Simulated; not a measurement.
A starting guess for W:

```yaml
crystal:
  lattice:
    - [-1.58000, 1.58000, 1.58000]
    - [1.58000, -1.58000, 1.58000]
    - [1.58000, 1.58000, -1.58000]
  atoms:
    - { symbol: W, position: [0.00000, 0.00000, 0.00000] }
```

Q: What pressure does plane-wave PAW r²SCAN find here?

A: 2.7 GPa.

Q: Cell and atoms are relaxed under the start's symmetry. What changes?

A: The volume grows by 0.8 % and the energy changes by -1 meV/atom; space group Im-3m. Structure at the end of this first relaxation, on a 15×15×15 k-mesh:
```yaml
crystal:
  lattice:
    - [-1.58433, 1.58433, 1.58433]
    - [1.58433, -1.58433, 1.58433]
    - [1.58433, 1.58433, -1.58433]
  atoms:
    - { symbol: W, position: [0.00000, 0.00000, 0.00000] }
```

The r²SCAN relaxation kept the symmetry of its start. The run is not spin-polarised. Scalar-relativistic: spin–orbit coupling is off unless named, which matters more the heavier the elements.

Potentials: the later of the program's two PAW sets.
